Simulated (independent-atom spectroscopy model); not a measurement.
## Angle-resolved photoemission from 2 nm AlAs on SiO₂

Model calculation of the angle-resolved photoelectron peak ratio of a uniform film on a substrate, with effective attenuation lengths from TPP-2M inelastic mean free paths (nominal band gaps) corrected for elastic scattering by the single-scattering albedo, Dirac-Hartree-Slater cross sections, magic-angle geometry in the dipole approximation. Angles are from the surface normal. Film AlAs (3.35 g/cm³) on SiO₂ (2.2 g/cm³), photon energy 5414.7 eV, peaks As 2p3/2 (film) and Si 1s (substrate).

Attenuation lengths: 7.06 nm for the film peak in the film, 6.27 nm for the substrate peak in the film and 8.08 nm in the substrate.

The ratio is R = R∞·[1 − exp(−d/(L_f cos θ))]/exp(−d/(L_s cos θ)), with L_f and L_s the first two lengths and R∞ = 0.8707 the ratio of the bulk signals, which holds the third.

| emission angle (°) | film/substrate ratio |
| --- | --- |
| 0 | 0.296 |
| 10 | 0.301 |
| 20 | 0.318 |
| 30 | 0.351 |
| 40 | 0.408 |
| 45 | 0.451 |
| 50 | 0.510 |
| 55 | 0.592 |
